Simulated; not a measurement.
Here is the system:

AlSiSnN:
```
AlSiSnN
1.0
    1.88670     1.08929     6.16502
   -1.88670     1.08929     6.16502
    0.00000    -2.17857     6.16502
Al N Sn Si
1 1 1 1
Cartesian
  0.00000   0.00000  18.20834
  0.00000   0.00000  16.30598
  0.00000   0.00000   9.45825
  0.00000   0.00000   6.88820
```

This is the r²SCAN-relaxed structure.

### Question
All from the unnamed program at the r²SCAN level (PAW), unless another level is named. Estimate the electronic character.

### Answer
metallic (no gap).

### Question
Next, the formation energy from the elements (no fitted shifts)?

### Answer
0.24 eV/atom.

### Question
Next, the density of states at the Fermi level?

### Answer
0.36 states/eV per atom (mean over ±0.08 eV).

Space group R3m. The start of the workflow was typed in or built on a structure type; neither database checked (COD, Materials Project) lists it. Whether it is the stable phase at ambient conditions was not checked. The cell was relaxed with r²SCAN under the symmetry of its start; its stability against distortions is not shown here. Its formation energy is positive at this level, so the cell may be metastable or incomplete. The references are the lowest solids computed at this level, not always the standard phases (solids in place of the gases). Scalar-relativistic: spin–orbit coupling is off unless named, which matters more the heavier the elements.

Potentials: the earlier of the program's two PAW sets. The files were generated under PBE; for other functionals the program regenerates the frozen cores, and for LDA and PBEsol the local potential too.
